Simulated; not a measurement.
AlPd₃N (anti-perovskite, space group No. 221) at seven volumes, plane-wave PAW PBEsol, scaled uniformly. One row is withheld.

| V (Å³/atom) | P (GPa) |
|---|---|
| 12.332 | 23.09 |
| 12.738 | 13.99 |
| 13.145 | 6.38 |
| 13.552 | 0.01 |
| 13.958 | -5.32 |
| 14.365 | ? |
| 14.771 | -13.45 |

Q: Fit the shown pressures and predict the withheld one.

A: Third-order Birch–Murnaghan: P = (3/2)B₀(x^(7/2) − x^(5/2))[1 + (3/4)(B′ − 4)(x − 1)] with x = (V₀/V)^(2/3). Least squares on the six rows gives V₀ = 13.552 Å³/atom, B₀ = 193.5 GPa, B′ = 4.97. At V = 14.365, x = 0.9619 and P = -9.76 GPa. The run itself gave -9.75 GPa.

Space group Pm-3m (anti-perovskite). The start of the workflow was typed in or built on a structure type; neither database checked (COD, Materials Project) lists it. Its standing as an ambient phase is unchecked. The cell was relaxed with PBEsol under the symmetry of its start. At this level the phase is dynamically unstable (imaginary phonons). No spin polarisation was allowed.

Potentials: the earlier of the program's two PAW sets. The files were generated under PBE; for other functionals the program regenerates the frozen cores, and for LDA and PBEsol the local potential too.
